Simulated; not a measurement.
In PBE+D3(BJ) in a plane-wave PAW code, LiTiSe2 in the trigonal phase (P-3m1; Se on 2d, Ti on 1a, Li on 1b) relaxes to a = 3.554 Å, c = 6.335 Å. Se has 6 nearest neighbours from 2.58 Å (trigonal prismatic); Ti has 6 nearest neighbours from 2.58 Å (octahedral); Li has 6 nearest neighbours from 2.61 Å (octahedral). Its formation energy from the elements is -1.28 eV/atom, with no fitted shifts.

Electronic character: metallic (no gap). Gap from PBE+D3(BJ) with spin–orbit coupling: none (metallic).

The bulk modulus is 63.6 GPa. The relaxed-ion elastic constants in GPa are C11 = 131, C12 = 35.1, C13 = 35.0, C14 = -1.3, C33 = 106, C44 = 49.8. The elastic constants imply a Debye temperature near 386 K. The highest mode at Γ lies at 368 cm^-1. Bader charges are Se -1.18, Ti +1.49, Li +0.87 e.

A made-up cell: these elements were put on the sites of a structure type; the Crystallography Open Database copy checked does not list it. Its standing as an ambient phase is unchecked. The cell was relaxed with PBE+D3(BJ) under the symmetry of its start; of distortions, only those at the zone centre were tested. The run is not spin-polarised. With an odd number of electrons in the cell and no spin polarisation, the count alone makes it a metal. As this level gives no gap, shear constants depend on the k-mesh and smearing (Fermi–Dirac, 0.1 eV here). As this level gives no gap, phonon frequencies hold no LO–TO term and depend on the k-mesh and smearing (Fermi–Dirac, 0.1 eV here). The references are the lowest solids computed at this level, not always the standard phases. Scalar-relativistic: spin–orbit coupling is off unless named, which matters more the heavier the elements.

Potentials: the later of the program's two PAW sets.
